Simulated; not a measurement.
hypothetical SnSe₂ (rutile)

```xyz
6
Lattice="6.5637 0.0000 0.0000 0.0000 6.5637 0.0000 0.0000 0.0000 4.0254" Properties=species:S:1:pos:R:3 pbc="T T T"
Sn     0.0000     0.0000     0.0000
Sn     3.2819     3.2819     2.0127
Se     2.0136     2.0136     0.0000
Se     5.2955     1.2682     2.0127
Se     1.2682     5.2955     2.0127
Se     4.5501     4.5501     0.0000
```

The slice is a (010) plane (indices of the conventional cell) through the point (0.000, 0.000, 0.000) (fractional), spanned by u = [001] and v = [100] in vectors of this cell: u (4.03 Å) and v (6.56 Å, at 90° to u). It covers one period; positions are fractions (u, v).

The numbers are results of PBE (plane waves to 420 eV, PAW, scalar-relativistic), not measurements. k mesh 7×7×12. Near the nuclei the fields are pseudised (PAW); where an atom keeps semicore shells as valence, they peak there. At this level the bands of SnSe2 touch or barely overlap. SnSe2 was placed on the rutile prototype; in this space group it isn't among the measured cells at hand, so it is a hypothetical phase, unless it forms under other conditions; the measured ambient cells at hand have space group No. 164. SnSe2 was relaxed with its symmetry unable to fall.

Three fields on this plane, each scaled to ten steps between its own extremes (0 low, 9 high; the total valence density on a logarithmic scale, the potential cut 8 eV below its top; x marks points blanked near nuclei; v = 0 in the bottom row):

Map A
```
|xxxxx02455420xxxx|
|xxxx0024554200xxx|
|xxxx0134444310xxx|
|xx00034444443000x|
|00013454334543100|
|22345655445565432|
|55667766556677665|
|77788877777788877|
|88888888888888888|
|99999999999999999|
|99999999999999999|
|99999999999999999|
|99999999999999999|
|99999999999999999|
|99999999999999999|
|99999999999999999|
|99999999999999999|
|99999999999999999|
|88888888888888888|
|77788877777788877|
|55667766556677665|
|22345655445565432|
|00013454334543100|
|xx00034444443000x|
|xxxx0134444310xxx|
|xxxx0024554200xxx|
|xxxxx02455420xxxx|
|xxxxx01455410xxxx|
```

Map B
```
|xxxxx87666678xxxx|
|xxxx9877667789xxx|
|xxxx9877777789xxx|
|xx98887888878889x|
|88877778888777788|
|66666778888776666|
|55556677887766555|
|44445567777655444|
|33334455665544333|
|22223344554433222|
|11111223333221111|
|10101111221111010|
|00000000110000000|
|00000000000000000|
|00000000110000000|
|10101111221111010|
|11111223333221111|
|22223344554433222|
|33334455665544333|
|44445567777655444|
|55556677887766555|
|66666778888776666|
|88877778888777788|
|xx98887888878889x|
|xxxx9877777789xxx|
|xxxx9877667789xxx|
|xxxxx87666678xxxx|
|xxxxx87666678xxxx|
```

Map C
```
|xxxxx33211233xxxx|
|xxxx3333223333xxx|
|xxxx3444444443xxx|
|xx33456666665433x|
|33334578888754333|
|22233579999753322|
|11113579999753111|
|00012479999742100|
|00001258998521000|
|00000135775310000|
|00000012442100000|
|00000000110000000|
|00000000000000000|
|00000000000000000|
|00000000000000000|
|00000000110000000|
|00000012442100000|
|00000135775310000|
|00001258998521000|
|00012479999742100|
|11113579999753111|
|22233579999753322|
|33334578888754333|
|xx33456666665433x|
|xxxx3444444443xxx|
|xxxx3333223333xxx|
|xxxxx33211233xxxx|
|xxxxx32111123xxxx|
```

Problem. Assign the maps to these fields: electron localisation function (ELF); valence electron density; electrostatic potential energy of an electron, from the cell's mean.

Solution. A is the electrostatic potential energy of an electron, from the cell's mean; B is the valence electron density; C is the electron localisation function (ELF).
